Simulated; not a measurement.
HfS:
```
HfS
1.0
    3.39723     0.00000     0.00000
   -1.69861     2.94209     0.00000
    0.00000     0.00000     3.45335
Hf S
1 1
Cartesian
  0.00000   0.00000   0.00000
  1.69861   0.98070   1.72667
```

Relaxed with PBE. Special points in fractions of this cell's reciprocal vectors: Γ (0.000, 0.000, 0.000); M (0.500, 0.000, 0.000); K (0.333, 0.333, 0.000); A (0.000, 0.000, 0.500); L (0.500, 0.000, 0.500); H (0.333, 0.333, 0.500).

Q: List the band energies nearest the Fermi level at these points for PBE in a plane-wave PAW code.

A: In eV from the Fermi level; about four levels below and three above (degenerate sets whole), none deeper than 8.9 eV; points with the same levels are listed once.

```json
[
 {"k": "Γ", "below": "-4.06 -4.06 -3.92 -3.16", "above": "1.42 2.46 2.46"},
 {"k": "M", "below": "-8.15 -5.13 -3.79 -2.56", "above": "1.43 3.30 3.42"},
 {"k": "K", "below": "-7.52 -6.15 -5.09 -0.07", "above": "0.46 1.24 1.61"},
 {"k": "A", "below": "-3.62 -3.62 -0.07 -0.07", "above": "1.97 1.97 2.04"},
 {"k": "L", "below": "-6.93 -6.65 -5.20 -1.22", "above": "2.55 3.71 3.92"},
 {"k": "H", "below": "-7.27 -6.60 -5.21 -0.41", "above": "2.35 3.71 4.02"}
]
```

Space group P-6m2. The workflow started from a Materials Project entry (that database holds measured and hypothetical structures alike); the Crystallography Open Database copy checked does not list it. Whether it is the stable phase at ambient conditions was not checked. Symmetry was held in the PBE relaxation; its stability against distortions is not shown here. No spin polarisation was allowed. A small band overlap can be real or an error of a semilocal functional. Scalar-relativistic: spin–orbit coupling is off unless named, which matters more the heavier the elements.

Potentials: the earlier of the program's two PAW sets.
